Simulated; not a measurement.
A run. Input:

Input:
```yaml
crystal:
  lattice:
    - [0.0, 2.8275113056, 2.8275113056]
    - [2.8275113056, 0.0, 2.8275113056]
    - [2.8275113056, 2.8275113056, 0.0]
  atoms:
    - { symbol: Ge, position: [0.0, 0.0, 0.0] }
    - { symbol: Ge, position: [0.25, 0.25, 0.25] }
kpoints:
  mp_grid: { grid: [9, 9, 9] }
hamiltonian:
  xc: r2scan
  dispersion: d4
  pseudopotentials: { kind: paw }
scf:
  occupations: { method: gaussian, width: 0.01 }
relax:
  f_tol: 0.01
  max_steps: 60
  cell: { stress_tol: 0.008 }
output: { eigenvalues: true }
```

Output (shortened):

```
Pseudopotential: Ge, paw, valence charge 14
Functional definition: r2SCAN
Crystal: 2 atoms, lattice volume = 45.211 Å³
Basis set: ecut = 500 eV, 1139 PW (Γ), exchange–correlation on 120×120×120 points (64 copies of the dense FFT grid, shifted against one another)
Bands: 18, of which v1, the nominal top of the filled ones, is band 14 counted from 1 (13 counted from 0)
Symmetry: 48 space group operations
Space group: Fd-3m (ITA 227), of the structure as read, at distance tolerance 3.6e-5 Å
k-points: 35 of 729
SCF iter   1: F=—  HF=-8606.023124 eV  |F-HF|=—  |Δ(HF+E_count)|=         —  Δρ=6.45e-3  dr2=5.93e-3  dr2_τ=4.59e-3  ethr=1.77e-3  ⟨swp⟩=6.1  Hψ=2963  notcnv=0
preconditioner: auto → none
SCF iter   2: F=—  HF=-8606.033086 eV  |F-HF|=—  |Δ(HF+E_count)|=   9.96e-3  Δρ=1.41e-3  dr2=4.83e-4  dr2_τ=2.44e-5  ethr=2.12e-5  ⟨swp⟩=2.9  Hψ=1646  notcnv=0
SCF iter   3: F=—  HF=-8606.033074 eV  |F-HF|=—  |Δ(HF+E_count)|=   1.25e-5  Δρ=1.01e-3  dr2=1.41e-4  dr2_τ=1.75e-6  ethr=1.72e-6  ⟨swp⟩=2.0  Hψ=1253  notcnv=0
SCF iter   4: F=—  HF=-8606.033129 eV  |F-HF|=—  |Δ(HF+E_count)|=   5.51e-5  Δρ=5.36e-5  dr2=8.30e-7  dr2_τ=2.57e-8  ethr=5.02e-7  ⟨swp⟩=2.6  Hψ=981  notcnv=0
SCF iter   5: F=—  HF=-8606.033129 eV  |F-HF|=—  |Δ(HF+E_count)|=   2.67e-7  Δρ=1.22e-5  dr2=4.05e-8  dr2_τ=2.69e-10  ethr=2.96e-9  ⟨swp⟩=2.0  Hψ=1068  notcnv=0
SCF iter   6: F=-8606.033129 eV  HF=-8606.033129 eV  |F-HF|=9.22e-10  |Δ(HF+E_count)|=   8.53e-9  Δρ=2.38e-6  dr2=1.65e-9  dr2_τ=3.02e-11  ethr=1.45e-10  ⟨swp⟩=2.0  Hψ=1965  notcnv=0
SCF 1 converged in 6 iterations: F = -8606.033129 eV  dr2 = 1.65e-9
relax step   1: F+E_penalty+E_count = -8606.03312936 eV  Δ(F+E_penalty+E_count) = +0.000e0 eV  max|allowed force component| = 2.313e-17 eV/Å  Δτ_max = 0.0000 Å  P = +0.024 GPa  Ω = 45.211 Å³  (6 SCF iters, dr2 threshold 1.00e-7 eV, accepted)
Crystal: 2 atoms, lattice volume = 45.224 Å³
iter 1 solved again at ethr=3.19e-10 eV; its pass at ethr=3.10e-3 eV (dr2=8.94e-8 eV) is discarded
SCF iter   1: F=—  HF=-8606.033126 eV  |F-HF|=—  |Δ(HF+E_count)|=         —  Δρ=9.54e-6  dr2=6.81e-8  dr2_τ=1.64e-7  ethr=3.19e-10  ⟨swp⟩=2.0  Hψ=3528  notcnv=0
preconditioner: auto → none
SCF iter   2: F=—  HF=-8606.033126 eV  |F-HF|=—  |Δ(HF+E_count)|=   6.22e-7  Δρ=6.17e-6  dr2=1.83e-8  dr2_τ=1.24e-10  ethr=2.43e-10  ⟨swp⟩=2.0  Hψ=1120  notcnv=0
SCF iter   3: F=—  HF=-8606.033126 eV  |F-HF|=—  |Δ(HF+E_count)|=   6.56e-9  Δρ=2.15e-6  dr2=9.54e-10  dr2_τ=6.03e-11  ethr=5.30e-12  ⟨swp⟩=3.0  Hψ=2475  notcnv=0
SCF iter   4: F=-8606.033126 eV  HF=-8606.033126 eV  |F-HF|=9.09e-12  |Δ(HF+E_count)|=   1.02e-9  Δρ=3.91e-7  dr2=6.56e-11  dr2_τ=1.68e-12  ethr=3.41e-12  ⟨swp⟩=4.0  Hψ=2222  notcnv=0
SCF 2 converged in 4 iterations: F = -8606.033126 eV  dr2 = 6.56e-11
relax step   2: F+E_penalty+E_count = -8606.03312636 eV  Δ(F+E_penalty+E_count) = +3.004e-6 eV  max|allowed force component| = 5.551e-17 eV/Å  Δτ_max = 0.0000 Å  P = +0.003 GPa  Ω = 45.224 Å³  energy of the carried Pulay correction = -4.115e-6 eV  (4 SCF …
Crystal: 2 atoms, lattice volume = 45.224 Å³
iter 1 solved again at ethr=2.09e-7 eV; its pass at ethr=3.10e-3 eV (dr2=5.87e-5 eV) is discarded
SCF iter   1: F=—  HF=-8606.033139 eV  |F-HF|=—  |Δ(HF+E_count)|=         —  Δρ=1.08e-6  dr2=1.34e-10  dr2_τ=2.19e-10  ethr=2.09e-7  ⟨swp⟩=3.0  Hψ=4481  notcnv=0
preconditioner: auto → none
SCF iter   2: F=—  HF=-8606.033139 eV  |F-HF|=—  |Δ(HF+E_count)|=   2.25e-8  Δρ=1.46e-6  dr2=4.72e-10  dr2_τ=1.23e-11  ethr=4.77e-13 (applied; sched 1.00e-12)  ⟨swp⟩=3.1  Hψ=1613  notcnv=0
SCF iter   3: F=—  HF=-8606.033139 eV  |F-HF|=—  |Δ(HF+E_count)|=  3.13e-10  Δρ=7.05e-7  dr2=9.43e-11  dr2_τ=2.52e-12  ethr=1.00e-12  ⟨swp⟩=2.0  Hψ=1119  notcnv=0
SCF iter   4: F=—  HF=-8606.033139 eV  |F-HF|=—  |Δ(HF+E_count)|=  2.73e-11  Δρ=2.67e-7  dr2=1.68e-11  dr2_τ=4.52e-13  ethr=3.37e-13 (applied; sched 1.00e-12)  ⟨swp⟩=2.0  Hψ=1120  notcnv=0
SCF iter   5: F=—  HF=-8606.033139 eV  |F-HF|=—  |Δ(HF+E_count)|=  2.73e-11  Δρ=1.02e-7  dr2=2.19e-12  dr2_τ=7.62e-15  ethr=5.99e-14 (applied; sched 1.00e-12)  ⟨swp⟩=2.0  Hψ=1104  notcnv=0
SCF iter   6: F=-8606.033139 eV  HF=-8606.033139 eV  |F-HF|=5.46e-12  |Δ(HF+E_count)|=  7.28e-12  Δρ=3.01e-8  dr2=1.66e-13  dr2_τ=1.67e-15  ethr=1.00e-12  ⟨swp⟩=2.5  Hψ=2408  notcnv=0
SCF 3 converged in 6 iterations: F = -8606.033139 eV  dr2 = 1.66e-13
relax step   3: F+E_penalty+E_count = -8606.03313877 eV  Δ(F+E_penalty+E_count) = -1.241e-5 eV  max|allowed force component| = 9.252e-18 eV/Å  Δτ_max = 0.0000 Å  P = +0.003 GPa  Ω = 45.224 Å³  stress off target by 3.32e-3 GPa  SCF on the basis re-selected at …
basis re-selected at this cell: Δ(F+E_penalty+E_count) = -1.241e-5 eV, ΔP = +0.000 GPa vs the last step
the relaxation is at rest under the 48 symmetry operations that the run kept from its start: a minimum is not shown …
SCF converged after 6 iterations
Stability not checked: this state was not tested for a lower state beside it, because too few of the mixer's solves of this state at the end of the SCF gave a …
Free energy (F): -8606.033139 eV
Harris-Foulkes:  -8606.033139 eV  (|F-HF|=5.46e-12)
Internal energy: -8606.033139 eV  (E = F + TS)
E sigma→0 (E₀):  -8606.033139 eV
Fermi energy:    8.622595 eV
--- Per-component energies (eV) ---
  E_band       = -317.284209
  E_kinetic    = 222.263587
  E_local      = -4942.422200  (includes V_loc(G=0)·N_el)
  E_nonlocal   = 840.120302
  E_hartree    = 2171.280328
  E_xc         = -138.334697
  E_vxc        = -135.992730  (∫ρ·V_xc dr)
  E_paw        = -4068.337270  (= ΣΔE_a)
  E_vpaw       = -651.444062  (= ΣTr[D̂ρ^β])
  E_aug_tail   = 0.000040  (compensation charges beyond the density's cutoff)
  E_vtau       = 7.630163  (kinetic-family band-sum trace: ∫τ·v_τ [+ j·A + Jᵃ·Aᵃ] dr)
  E_ewald      = -2688.207104
  E_disp       = -0.224593  (pairwise vdW)
  E_core_change = -2.171532  (= ΣΔE_core)
  E_smearing   =  0.000000  (= −TS)
  E_closure    =  0.000000  (closes the sum)
  Σ components = -8606.033139   (vs F -8606.033139, Δ=0.00e0)
  [band-id]    e_kinetic+e_local+e_nonlocal+2·e_hartree+e_vxc+e_vpaw+e_augmentation_tail+e_vtau = -317.284244   (vs E_band -317.284209, Δ=-3.49e-5)
--- Forces (eV/Å), atoms counted from 1 ---
  atom   1  Ge     0.00000000     0.00000000     0.00000000
  atom   2  Ge     0.00000000     0.00000000     0.00000000
  max |Σ_I F_I| component: 1.85e-17 eV/Å
--- Stress (GPa, compression-positive) ---
        0.003324       0.000000       0.000000
        0.000000       0.003324       0.000000
        0.000000       0.000000       0.003324
  P = ⅓ Tr σ = 0.0033 GPa (0.033 kbar)
--- Band table (eV; the first three rows and the last of 35) ---
  k-point 0: bands = ["-17.0234", "-17.0234", "-17.0234", "-16.9837", "-16.9837", "-16.7628", "-16.7628", "-16.7628", "-16.7437", "-16.7437", "-4.9141", "8.3948", "8.3948", "8.3948", "8.8501", "11.1214", "11.1214", "11.1214"]
  k-point 1: bands = ["-17.0305", "-17.0305", "-17.0213", "-16.9738", "-16.9738", "-16.7720", "-16.7720", "-16.7653", "-16.7362", "-16.7362", "-4.7558", "6.3539", "8.1051", "8.1051", "9.7360", "11.5101", "11.5101", "11.9698"]
  k-point 2: bands = ["-17.0405", "-17.0405", "-17.0159", "-16.9571", "-16.9571", "-16.7845", "-16.7845", "-16.7716", "-16.7268", "-16.7268", "-4.2923", "4.0939", "7.5853", "7.5853", "9.4579", "12.1538", "12.1538", "13.9813"]
  k-point 34: bands = ["-17.0745", "-17.0700", "-16.9436", "-16.9051", "-16.8869", "-16.8524", "-16.8510", "-16.8195", "-16.6943", "-16.6901", "-1.3131", "-0.1256", "4.1226", "4.7636", "12.5403", "12.6286", "13.1755", "15.0218"]
--- Relaxed structure (2 steps of the walk, 2 accepted, 1 SCFs on fresh bases) ---
  F+E_penalty+E_count = -8606.03313877 eV   max|allowed force component| = 9.252e-18 eV/Å   (the final SCF, on the basis selected at the relaxed cell)
  cell:  # Å, volume = 45.2238 Å³
    - [0.0, 2.827781473908123, 2.827781473908123]
    - [2.827781473908123, 0.0, 2.827781473908123]
    - [2.827781473908123, 2.827781473908123, 0.0]
  atoms:
    - { symbol: Ge, position: [0.0, 0.0, 0.0] }
    - { symbol: Ge, position: [0.25, 0.25, 0.25] }
```

Cost: roughly 12 core-seconds on shared cores.

The cell was relaxed with r²SCAN+D4 under the symmetry of its start. Spin–orbit coupling is left out wherever it is not named.

Potentials: the later of the program's two PAW sets.

The program is a plane-wave DFT code.
